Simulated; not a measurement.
Th2CoSi3: relax at fixed volume, r2SCAN + D3(BJ)-ATM, ferromagnetic start (computed with an electronic-structure code, plane waves, PAW)

Launched as:

```bash
dft run input.yaml --threads 8 --pin off --max-ram 12288MiB --backend cpu --events-out ev --progress --plain --runs-dir out
```

The input:

```yaml
crystal:
  lattice:
    - [4.0661922899, 0.0, 0.0]
    - [-2.0330961449, 3.5214258197, 0.0]
    - [0.0, 0.0, 8.1799309194]
  atoms:
    - { symbol: Co, position: [0.0, 0.0, 0.0], spin: 0.71 }
    - { symbol: Si, position: [0.0, 0.0, 0.5] }
    - { symbol: Si, position: [0.6666666667, 0.3333333333, 0.0] }
    - { symbol: Si, position: [0.6666666667, 0.3333333333, 0.5] }
    - { symbol: Th, position: [0.3333333333, 0.6666666667, 0.2402382463] }
    - { symbol: Th, position: [0.3333333333, 0.6666666667, 0.7597617537] }
basis:
  ecutwfc: 500
  ecutrho_ratio: 4
kpoints:
  mp_grid: { grid: [6, 6, 4] }
hamiltonian:
  xc: r2scan
  dispersion: d3bjatm
scf:
  occupations: { method: gaussian, width: 0.05 }
output:
  forces: true
  stress: true
  eigenvalues: true
  populations: true
magnetization:
  spin_polarized: true
relax:
  f_tol: 0.01
  max_steps: 40
  cell: { stress_tol: 0.1, fix: [volume] }
```

Problem. What does this run give?

Solution. gap on the mesh zero (metallic on this mesh); pressure 0.0 GPa; largest spin moment of an atom 0.63 μB, counted in the atom's sphere (Löwdin populations divide the density otherwise); dispersion energy -1.094 eV a cell; the cell vectors change by under 0.002 Å.

Output (shortened):

```
Th: projections on atomic orbitals take those of the free atom [Xe 4f14 5d10] 5f0 6s2 6p6 6d2 7s2, of charge +0.00 (hamiltonian.pseudopotentials.projection_atoms); the dataset's partial waves leave at most 9.8e-5 of an orbital's norm unspanned inside its sphere
Engine: dft, aarch64-unknown-linux-gnu
Crystal: 6 atoms, lattice volume = 117.127 Å³
Basis set: ecut = 500 eV, 2987 PW (Γ), exchange–correlation on 120×120×240 points (64 copies of the dense FFT grid, shifted against one another)
Symmetry: 12 space group operations
Space group: P-6m2 (ITA 187), of the structure as read, at distance tolerance 4.9e-5 Å
Magnetic group: BNS 187.209 (UNI 1439), of the structure as read, at distance tolerance 4.9e-5 Å
[…]
--- Stress (GPa, compression-positive) ---
        0.031675       0.000000      -0.000000
        0.000000       0.031675       0.000000
       -0.000000       0.000000      -0.064883
  P = ⅓ Tr σ = -0.0005 GPa (-0.005 kbar)
--- Relaxed structure (1 steps of the walk, 1 accepted, 1 SCFs on fresh bases) ---
  F+E_penalty+E_count = -33543.00662826 eV   max|allowed force component| = 4.932e-3 eV/Å   (the final SCF, on the basis selected at the relaxed cell)
  cell:  # Å, volume = 117.1268 Å³
    - [4.066192289885094, -2.8867478650410226e-11, 0.0]
    - [-2.033096144917547, 3.521425819727343, 0.0]
    - [0.0, 0.0, 8.1799309194]
  atoms:
    - { symbol: Co, position: [0.0, 0.0, 0.0] }
    - { symbol: Si, position: [0.0, 0.0, 0.5000000000000001] }
    - { symbol: Si, position: [0.6666666666666666, 0.3333333333333333, 0.0] }
    - { symbol: Si, position: [0.6666666666666666, 0.3333333333333333, 0.5000000000000001] }
    - { symbol: Th, position: [0.3333333333333333, 0.6666666666666666, 0.24023824630000004] }
    - { symbol: Th, position: [0.3333333333333333, 0.6666666666666666, 0.7597617537000001] }
--- Löwdin populations: 6 sites ---
  site symbol       q [e]    m [muB]
     0     Co     16.5484     0.6228
     1     Si      4.0221    -0.0160
     2     Si      4.2577     0.0989
     3     Si      3.9347     0.0072
     4     Th     11.9242     0.0065
     5     Th     11.9242     0.0065
  spilling = 0.007334 (of n_electrons = 53.000000)
```

Time: 25 s on 8 threads of Arm Neoverse V1, with other jobs on the host, peak memory 0.89 GiB.

Caveats: only parallel moments were run, and the real order may differ; pairwise dispersion coefficients are little tested past Rn; spin–orbit coupling is left out; the cell typed comes from this study's own search for zero pressure; the search started from a cell relaxed in this study with PBE, without a dispersion term; the structure was taken from the Materials Project database, whose cells are computed, and wasn't matched to a measured crystal.
